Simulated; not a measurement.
ZrMo:
```yaml
crystal:
  lattice:
    - [0.00000, 2.71081, 2.71081]
    - [2.71081, 0.00000, 2.71081]
    - [2.71081, 2.71081, 0.00000]
  atoms:
    - { symbol: Mo, position: [0.00000, 0.00000, 0.00000] }
    - { symbol: Zr, position: [0.50000, 0.50000, 0.50000] }
```

Relaxed with PBEsol. Special points in fractions of this cell's reciprocal vectors: Γ (0.000, 0.000, 0.000); X (0.500, 0.000, 0.500); U (0.625, 0.250, 0.625); K (0.375, 0.375, 0.750); L (0.500, 0.500, 0.500); W (0.500, 0.250, 0.750).

Question: List the band energies nearest the Fermi level at these points for plane-wave PAW PBEsol with spin–orbit coupling.

Answer: In eV from the Fermi level; about four levels below and three above (degenerate sets whole), none deeper than 8.9 eV; points with the same levels are listed once.

```
k                                below                above
-  -----------------------------------  -------------------
Γ  -2.52 -2.52 -2.52 -2.52 -2.45 -2.45  5.35 5.35 5.35 5.35
X              -1.86 -1.86 -0.98 -0.98  0.68 0.68 1.06 1.06
U              -1.16 -1.16 -1.04 -1.04  0.56 0.56 2.48 2.48
L              -0.43 -0.43 -0.35 -0.35  0.74 0.74 0.78 0.78
W              -1.70 -1.70 -1.53 -1.53  0.43 0.43 1.14 1.14
```

Space group Fm-3m (rock salt). The start of the workflow was typed in or built on a structure type; neither database checked (COD, Materials Project) lists it. Its standing as an ambient phase is unchecked. The cell was relaxed with PBEsol under the symmetry of its start. At this level the phase is mechanically unstable. No spin polarisation was allowed. Its formation energy is positive at this level, so the cell may be metastable or incomplete.

Potentials: the earlier of the program's two PAW sets. The files were generated under PBE; for other functionals the program regenerates the frozen cores, and for LDA and PBEsol the local potential too.
